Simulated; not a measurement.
Input:

Input:
```yaml
crystal:
  lattice:
    - [2.1811995897, -8.4569257742, 0.0]
    - [2.1811995897, 8.4569257742, 0.0]
    - [0.0, 0.0, 4.2689682375]
  atoms:
    - { symbol: La, position: [0.1055513917, 0.8944486083, 0.25] }
    - { symbol: La, position: [0.8944486083, 0.1055513917, 0.75] }
    - { symbol: Si, position: [0.7508981073, 0.2491018927, 0.25] }
    - { symbol: Si, position: [0.2491018927, 0.7508981073, 0.75] }
    - { symbol: Si, position: [0.5362516172, 0.4637483828, 0.75] }
    - { symbol: Si, position: [0.4637483828, 0.5362516172, 0.25] }
    - { symbol: Pt, position: [0.6807117836, 0.3192882164, 0.75] }
    - { symbol: Pt, position: [0.3192882164, 0.6807117836, 0.25] }
kpoints:
  mp_grid: { grid: [10, 10, 10] }
hamiltonian:
  xc: r2scan
  pseudopotentials: { kind: paw }
scf:
  occupations: { method: gaussian, width: 0.05 }
relax:
  f_tol: 0.01
  max_steps: 60
  cell: { stress_tol: 0.015 }
output: { eigenvalues: true }
```

Output (shortened):

```
basis.fft_grid_basis auto: the FFT boxes are laid along the combinations [[1, 1, 0], [0, 1, 0], [0, 0, 1]] of the cell's own vectors, 4.362, 8.734 and 4.269 Å …
Pseudopotential: La, paw, valence charge 11
Pseudopotential: Si, paw, valence charge 4
Pseudopotential: Pt, paw, valence charge 18
Functional definition: r2SCAN
Crystal: 8 atoms, lattice volume = 157.493 Å³
Basis set: ecut = 500 eV, 3983 PW (Γ), FFT grids on a1+a2, a2, a3, exchange–correlation on 128×256×128 points (64 copies of the dense FFT grid, shifted against one another)
Bands: 45, of which v1, the nominal top of the filled ones, is band 37 counted from 1 (36 counted from 0)
Symmetry: 8 space group operations
Space group: Cmcm (ITA 63), of the structure as read, at distance tolerance 5.4e-5 Å
k-points: 186 of 1000
SCF 1 converged in 8 iterations: F = -40168.003430 eV  dr2 = 6.23e-8
relax step   1: F+E_penalty+E_count = -40168.00343017 eV  Δ(F+E_penalty+E_count) = +0.000e0 eV  max|allowed force component| = 6.727e-2 eV/Å  Δτ_max = 0.0000 Å  P = +0.002 GPa  Ω = 157.493 Å³  (8 SCF iters, dr2 threshold 1.00e-7 eV, accepted)
Crystal: 8 atoms, lattice volume = 157.596 Å³
SCF 2 converged in 7 iterations: F = -40168.002628 eV  dr2 = 1.18e-7
relax step   2: F+E_penalty+E_count = -40168.00262793 eV  Δ(F+E_penalty+E_count) = +8.022e-4 eV  max|allowed force component| = 1.090e-1 eV/Å  Δτ_max = 0.0211 Å  P = +0.067 GPa  Ω = 157.596 Å³  energy of the carried Pulay correction = -2.127e-5 eV  (7 SCF …
Crystal: 8 atoms, lattice volume = 157.575 Å³
SCF 3 converged in 11 iterations: F = -40168.004198 eV  dr2 = 1.07e-12
relax step   3: F+E_penalty+E_count = -40168.00419823 eV  Δ(F+E_penalty+E_count) = -7.681e-4 eV  max|allowed force component| = 7.818e-3 eV/Å  Δτ_max = 0.0081 Å  P = +0.002 GPa  Ω = 157.575 Å³  energy of the carried Pulay correction = -1.689e-5 eV  (11 SCF iters, accepted)
Crystal: 8 atoms, lattice volume = 157.575 Å³
SCF 4 converged in 6 iterations: F = -40168.004205 eV  dr2 = 2.83e-10
relax step   4: F+E_penalty+E_count = -40168.00420497 eV  Δ(F+E_penalty+E_count) = -6.742e-6 eV  max|allowed force component| = 1.297e-3 eV/Å  Δτ_max = 0.0005 Å  P = +0.006 GPa  Ω = 157.575 Å³  energy of the carried Pulay correction = -1.695e-5 eV  (6 SCF …
Crystal: 8 atoms, lattice volume = 157.575 Å³
SCF 5 converged in 5 iterations: F = -40168.004223 eV  dr2 = 5.57e-12
relax step   5: F+E_penalty+E_count = -40168.00422310 eV  Δ(F+E_penalty+E_count) = -1.813e-5 eV  max|allowed force component| = 1.296e-3 eV/Å  Δτ_max = 0.0000 Å  P = +0.006 GPa  Ω = 157.575 Å³  stress off target by 6.67e-3 GPa  SCF on the basis re-selected at …
SCF converged after 5 iterations
Stability not checked: this state was not tested for a lower state beside it, because too few of the mixer's solves of this state at the end of the SCF gave a …
Free energy (F): -40168.004223 eV
Harris-Foulkes:  -40168.004223 eV  (|F-HF|=7.28e-12)
Internal energy: -40168.001462 eV  (E = F + TS)
E sigma→0 (E₀):  -40168.002842 eV
Entropy (-TS):   -0.002761 eV (-0.345 meV/atom)
Fermi energy:    13.404621 eV
--- Per-component energies (eV) ---
  E_band       = -602.381336
  E_kinetic    = 1829.285873
  E_local      = -6608.050311  (includes V_loc(G=0)·N_el)
  E_nonlocal   = 681.609411
  E_hartree    = 2681.829742
  E_xc         = -978.260317
  E_vxc        = -1207.629324  (∫ρ·V_xc dr)
  E_paw        = -31911.184627  (= ΣΔE_a)
  E_vpaw       = -730.113899  (= ΣTr[D̂ρ^β])
  E_aug_tail   = 0.000302  (compensation charges beyond the density's cutoff)
  E_vtau       = 68.856933  (kinetic-family band-sum trace: ∫τ·v_τ [+ j·A + Jᵃ·Aᵃ] dr)
  E_ewald      = -5862.599839
  E_core_change = -0.631696  (= ΣΔE_core)
  E_smearing   = -0.002761  (= −TS)
  E_closure    = 0.000000  (closes the sum)
  Σ components = -40168.004223   (vs F -40168.004223, Δ=0.00e0)
--- Forces (eV/Å), atoms counted from 1 ---
  atom   1  La     0.00000000     0.00067538     0.00000000
  atom   2  La     0.00000000    -0.00067538     0.00000000
  atom   3  Si     0.00000000     0.00089312     0.00000000
  atom   4  Si     0.00000000    -0.00089312     0.00000000
  atom   5  Si     0.00000000    -0.00129563     0.00000000
  atom   6  Si     0.00000000     0.00129563     0.00000000
  atom   7  Pt     0.00000000     0.00030062     0.00000000
  atom   8  Pt     0.00000000    -0.00030062     0.00000000
  max |Σ_I F_I| component: 6.94e-18 eV/Å
--- Stress (GPa, compression-positive) ---
        0.003287       0.000000       0.000000
        0.000000       0.006649       0.000000
        0.000000       0.000000       0.006670
  P = ⅓ Tr σ = 0.0055 GPa (0.055 kbar)
--- Band table (eV; the first three rows and the last of 186) ---
  k-point 0: bands = ["-87.8568", "-87.8567", "-41.4717", "-41.4706", "-41.4676", "-41.4673", "-41.4650", "-41.4619", "-20.1007", "-20.0775", "-3.8317", "-3.4457", "-3.4007", "-3.3487", "-3.3468", "-3.2795", "1.7005", "3.5548", "5.4416", "6.0783", "7.2389", …
  k-point 1: bands = ["-87.8568", "-87.8567", "-41.4716", "-41.4705", "-41.4678", "-41.4674", "-41.4649", "-41.4621", "-20.0985", "-20.0765", "-3.8149", "-3.4609", "-3.3970", "-3.3669", "-3.3475", "-3.3200", "1.8004", "3.6057", "5.3669", "6.1114", "7.2123", …
  k-point 2: bands = ["-87.8568", "-87.8567", "-41.4714", "-41.4702", "-41.4684", "-41.4676", "-41.4647", "-41.4625", "-20.0925", "-20.0738", "-3.7689", "-3.5210", "-3.4213", "-3.4000", "-3.3869", "-3.3447", "2.0836", "3.7607", "5.0995", "6.1868", "7.2017", …
  k-point 185: bands = ["-87.8567", "-87.8567", "-41.4703", "-41.4703", "-41.4689", "-41.4689", "-41.4639", "-41.4639", "-20.0718", "-20.0718", "-3.7565", "-3.7565", "-3.4733", "-3.4733", "-3.3489", "-3.3489", "3.5876", "3.5876", "4.9433", "4.9433", "7.7383", …
--- Relaxed structure (4 steps of the walk, 3 accepted, 1 SCFs on fresh bases) ---
  F+E_penalty+E_count = -40168.00422310 eV   max|allowed force component| = 1.296e-3 eV/Å   (the final SCF, on the basis selected at the relaxed cell)
  cell:  # Å, volume = 157.5753 Å³
    - [2.1822670160402726, -8.45614865288626, 0.0]
    - [2.1822670160402726, 8.45614865288626, 0.0]
    - [0.0, 0.0, 4.269505627130007]
  atoms:
    - { symbol: La, position: [0.1060248084499732, 0.8939751915500268, 0.25] }
    - { symbol: La, position: [0.8939751915500268, 0.1060248084499732, 0.75] }
    - { symbol: Si, position: [0.7508332798348702, 0.24916672016512975, 0.25] }
    - { symbol: Si, position: [0.24916672016512975, 0.7508332798348702, 0.75] }
    - { symbol: Si, position: [0.5364729937028607, 0.46352700629713933, 0.75] }
    - { symbol: Si, position: [0.46352700629713933, 0.5364729937028607, 0.25] }
    - { symbol: Pt, position: [0.6807378888199749, 0.3192621111800252, 0.75] }
    - { symbol: Pt, position: [0.3192621111800252, 0.6807378888199749, 0.25] }
```

Cost: about 10 core-minutes (a rough figure) on shared cores.

The first step of the workflow began from a Materials Project structure, measured or hypothetical; the Crystallography Open Database copy checked does not list it. Whether it is the stable phase at ambient conditions was not checked. The cell was relaxed with r²SCAN under the symmetry of its start; its stability against distortions is not shown here. The run is not spin-polarised. Scalar-relativistic: spin–orbit coupling is off unless named, which matters more the heavier the elements.

Potentials: the later of the program's two PAW sets.

The program is a plane-wave DFT code.
